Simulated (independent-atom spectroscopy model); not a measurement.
# X-ray reflectivity of ZnSe / SrTiO₃

Model calculation of the specular X-ray reflectivity by Parratt recursion with Névot-Croce roughness and Henke factors; no beam divergence or background; θ is the grazing angle of incidence, not 2θ. Photon energy 8047.8 eV; layers from the top.

```
 layer  density (g/cm³)  thickness (nm)  roughness of its top (nm)
  ZnSe             5.04            46.7                        0.4
SrTiO₃             5.12       substrate                        0.8
```

(θ (°), log₁₀ R): (0.070, -0.01), (0.090, -0.01), (0.110, -0.01), (0.130, -0.01), (0.150, -0.02), (0.170, -0.02), (0.190, -0.02), (0.210, -0.03), (0.230, -0.03), (0.250, -0.04), (0.270, -0.05), (0.290, -0.09), (0.310, -0.53), (0.330, -0.85), (0.350, -0.92), (0.370, -1.15), (0.390, -1.40), (0.410, -1.38), (0.430, -1.55), (0.450, -1.77), (0.470, -1.77), (0.490, -1.81), (0.510, -2.01), (0.530, -2.12), (0.550, -2.10), (0.570, -2.16), (0.590, -2.32), (0.610, -2.42), (0.630, -2.39), (0.650, -2.43), (0.670, -2.57), (0.690, -2.68), (0.710, -2.66), (0.730, -2.67), (0.750, -2.78), (0.770, -2.90), (0.790, -2.91), (0.810, -2.89), (0.830, -2.96), (0.850, -3.09)

The reflectivity stays below one half from 0.31° on. Away from its ends the grid shows 2 minima deeper than 0.02 in log₁₀ R, and log₁₀ R is -3.1 at 0.85°.
